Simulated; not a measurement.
An input for a plane-wave PAW code:

```yaml
crystal:
  lattice:
    - [3.4329921511, 0.0, 0.0]
    - [0.0, 3.4609699796, 0.0]
    - [0.0, 0.0, 4.5927519201]
  atoms:
    - { symbol: In, position: [0.0, 0.0, 0.0] }
    - { symbol: Th, position: [0.5, 0.5, 0.5] }
basis:
  ecutwfc: 420
  ecutrho_ratio: 4
kpoints:
  mp_grid: { grid: [6, 6, 4] }
hamiltonian:
  xc: pbesol
scf:
  occupations: { method: gaussian, width: 0.05 }
output:
  forces: true
  stress: true
  eigenvalues: true
relax:
  f_tol: 0.01
  max_steps: 40
  cell: { stress_tol: 0.1, fix: [volume] }
```

Launched as:
```sh
dft run input.yaml --threads 4 --pin off --max-ram 4096MiB --backend cpu --events-out ev --progress --plain --runs-dir out
```

The chain of runs began from a structure of the Materials Project database, expanded in volume; all values here are this work's own. Such entries can be computed or ordered models and not known phases.

**Question.** Predict the main results.

**Answer.** Energy lowered by 0.4 meV/atom, pressure 0.0 GPa, gap on the mesh zero (metallic) (PBEsol, scalar-relativistic).

What the program printed, in part:

```
Pseudopotentials: kind: paw
Pseudopotential: In, paw, valence charge 13, recommended cutoff 420 eV (normal), In.paw
Pseudopotential: Th, paw, valence charge 12, recommended cutoff 420 eV (normal), Th.paw
Crystal: 2 atoms, lattice volume = 54.569 Å³
Basis set: ecut = 420 eV, 1051 PW (Γ), exchange–correlation on 48×48×64 points (8 copies of the dense FFT grid, shifted against one another)
Bands: 17, of which v1, the nominal top of the filled ones, is band 13 counted from 1 (12 counted from 0)
Symmetry: 8 space group operations
Space group: Pmmm (ITA 47), of the structure as read, at distance tolerance 3.8e-5 Å
k-points: 48 of 144
Initial density: superposition of atomic densities (neutral atoms: chi_scale 0, normalization atom), corrected by the library's trained network
Initial wavefunctions: pseudopotential atomic-orbital guess
Functional: x = pbesol(κ = 0.804, μ = 0.12346), c = pbesol(β = 0.046)
```

```
SCF iter   1: F=—  HF=-18582.152745 eV  |F-HF|=—  |Δ(HF+E_count)|=         —  Δρ=4.28e-3  dr2=8.63e-3
SCF iter   2: F=—  HF=-18582.149851 eV  |F-HF|=—  |Δ(HF+E_count)|=   2.89e-3  Δρ=2.04e-3  dr2=2.11e-3
SCF iter   3: F=—  HF=-18582.149294 eV  |F-HF|=—  |Δ(HF+E_count)|=   5.57e-4  Δρ=4.20e-4  dr2=1.14e-4
SCF iter   4: F=—  HF=-18582.149281 eV  |F-HF|=—  |Δ(HF+E_count)|=   1.23e-5  Δρ=8.14e-5  dr2=3.55e-6
SCF iter   5: F=—  HF=-18582.149283 eV  |F-HF|=—  |Δ(HF+E_count)|=   1.12e-6  Δρ=3.56e-5  dr2=4.80e-7
SCF iter   6: F=-18582.149282 eV  HF=-18582.149282 eV  |F-HF|=1.93e-9  |Δ(HF+E_count)|=   1.70e-7  Δρ=6.43e-6  dr2=2.02e-8
SCF 1 converged in 6 iterations: F = -18582.149282 eV  dr2 = 2.02e-8
relax step   1: F+E_penalty+E_count = -18582.14928243 eV  Δ(F+E_penalty+E_count) = +0.000e0 eV  max|allowed force component| = 4.684e-29 eV/Å  Δτ_max = 0.0000 Å  P = +0.039 GPa  Ω = 54.569 Å³  fix = [volume]  reactions: volume +0.039 GPa  (6 SCF iters, dr2 threshold 1.00e-7 eV, accepted)
SCF iter   1: F=—  HF=-18582.150240 eV  |F-HF|=—  |Δ(HF+E_count)|=         —  Δρ=6.33e-4  dr2=5.30e-4
SCF iter   2: F=—  HF=-18582.150149 eV  |F-HF|=—  |Δ(HF+E_count)|=   9.12e-5  Δρ=3.66e-4  dr2=1.84e-4
...
SCF 2 converged in 4 iterations: F = -18582.150101 eV  dr2 = 1.66e-7
...
SCF iter   3: F=—  HF=-18582.150101 eV  |F-HF|=—  |Δ(HF+E_count)|=   1.22e-8  Δρ=2.96e-6  dr2=9.45e-9
SCF iter   4: F=—  HF=-18582.150101 eV  |F-HF|=—  |Δ(HF+E_count)|=   2.75e-9  Δρ=5.53e-7  dr2=9.87e-11
SCF iter   5: F=-18582.150101 eV  HF=-18582.150101 eV  |F-HF|=7.28e-12  |Δ(HF+E_count)|=  2.91e-11  Δρ=7.18e-8  dr2=2.65e-12
SCF 3 converged in 5 iterations: F = -18582.150101 eV  dr2 = 2.65e-12
```

```
SCF converged after 5 iterations
Free energy (F): -18582.150101 eV
E sigma→0 (E₀):  -18582.148441 eV
Entropy (-TS):   -0.003320 eV (-1.660 meV/atom)
Fermi energy:    14.150962 eV
--- Forces (eV/Å), atoms counted from 1 ---
  atom   1  In     0.00000000     0.00000000     0.00000000
  atom   2  Th     0.00000000     0.00000000     0.00000000
--- Stress (GPa, compression-positive) ---
       -0.036394       0.000000       0.000000
        0.000000      -0.010998       0.000000
        0.000000       0.000000       0.018365
  P = ⅓ Tr σ = -0.0097 GPa (-0.097 kbar)
--- Band table (eV; the first three rows and the last of 48) ---
  k-point 0: bands = ["-25.5421", "-3.5970", "-2.6319", "-2.5738", "-0.1263", "0.0061", "0.0831", "0.0884", "0.1376", "6.1180", "12.4646", "12.8920", "14.3829", "15.5059", "16.1525", "16.2035", "16.2467"]
  k-point 1: bands = ["-25.5405", "-3.7199", "-2.6476", "-2.5891", "-0.1248", "0.0215", "0.1187", "0.1226", "0.1376", "6.9054", "11.4411", "12.9124", "14.6391", "15.4469", "16.1494", "16.2029", "16.2215"]
  k-point 2: bands = ["-25.5388", "-3.8363", "-2.6630", "-2.6042", "-0.1232", "0.0368", "0.1376", "0.1541", "0.1568", "8.2874", "9.8221", "12.9337", "15.3871", "15.5933", "15.7068", "16.0298", "16.2028"]
  k-point 47: bands = ["-25.3029", "-4.1595", "-4.0951", "-3.3170", "0.0699", "0.1007", "0.1027", "0.1856", "0.2811", "10.8076", "11.3036", "11.3102", "11.3449", "15.9902", "16.0119", "16.2892", "16.6295"]
--- Relaxed structure (2 steps of the walk, 2 accepted, 1 SCFs on fresh bases) ---
  F+E_penalty+E_count = -18582.15010097 eV   max|allowed force component| = 2.564e-30 eV/Å   (the final SCF, on the basis selected at the relaxed cell)
  cell:  # Å, volume = 54.5687 Å³
    - [3.42082, 0.00000, 0.00000]
    - [0.00000, 3.45003, 0.00000]
    - [0.00000, 0.00000, 4.62371]
  atoms:
    - { symbol: In, position: [0.00000, 0.00000, 0.00000] }
    - { symbol: Th, position: [0.50000, 0.50000, 0.5] }
```

Total energies depend on the potentials used, so only differences within one code and one set of settings carry meaning.

No spin–orbit coupling, a notable omission for heavy elements. The k-mesh is coarse, so small energy differences aren't converged.

Wall times with 2 atoms in the input: PBEsol fixed-volume relaxation, 6.2 s; PBEsol single point, 19 s. They ran on 4 threads (processor not recorded). Each time covers all that its run computed. The program was a development build.
